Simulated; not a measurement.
# Data sheet: Si₂Ni (DFT)

Si2Ni (fluorite or antifluorite type, Fm-3m), a = 5.3844 Å, b = 5.3844 Å, c = 5.3844 Å, α = 90.00°, β = 90.00°, γ = 90.00°; the cell used has 3 atoms.

Space group Fm-3m (No. 225), fluorite or antifluorite type; conventional cell a = 5.3844 Å, b = 5.3844 Å, c = 5.3844 Å, α = 90.00°, β = 90.00°, γ = 90.00°.

Method: DFT-r²SCAN with PAW potentials. Geometry: relaxed at this level of theory. Other levels are named where they apply.

**Cell and energy**

- Volume per atom: 13.01 Å³
- Density: 4.89 g/cm³
- Formation energy from the elements (no fitted shifts): -0.35 eV/atom

**Electronic structure**

- Electronic character: metallic (no gap)
- Density of states at the Fermi level: 0.27 states/eV per atom (mean over ±0.08 eV)

**Magnetism**

Magnetic order: non-magnetic (starting moments vanished)

**Mechanics**

- Bulk modulus (Birch–Murnaghan fit) = 163 GPa
- Pressure derivative B′ = 4.9
- Elastic constants (relaxed ions, GPa) = C11 = 204, C12 = 142, C44 = 92.5
- Mechanical stability = stable (all eigenvalues of C positive)
- Hill bulk and shear moduli = 162 and 59.7 GPa
- Young's modulus = 160 GPa
- Poisson's ratio = 0.34
- Debye temperature from the elastic constants = 497 K

**Phonons**

- Highest zone-centre frequency: 332 cm⁻¹
- Zone-centre stability: no imaginary mode at Γ
- Dynamical stability on the path: stable (no imaginary branch)
- Zero-point energy: 52.6 meV/atom
- Vibrational entropy at 300 K: 21.1 J/(K·mol of atoms)

**Charges**

Bader charges: Ni -0.97, Si +0.48 e

The r²SCAN relaxation kept the symmetry of its start. The workflow began spin-polarised and lost its moments. As this level gives no gap, shear constants depend on the k-mesh and smearing (Fermi–Dirac, 0.1 eV here). As this level gives no gap, phonon frequencies hold no LO–TO term and depend on the k-mesh and smearing (Fermi–Dirac, 0.1 eV here). The references are the lowest solids computed at this level, not always the standard phases.

Potentials: the later of the program's two PAW sets.
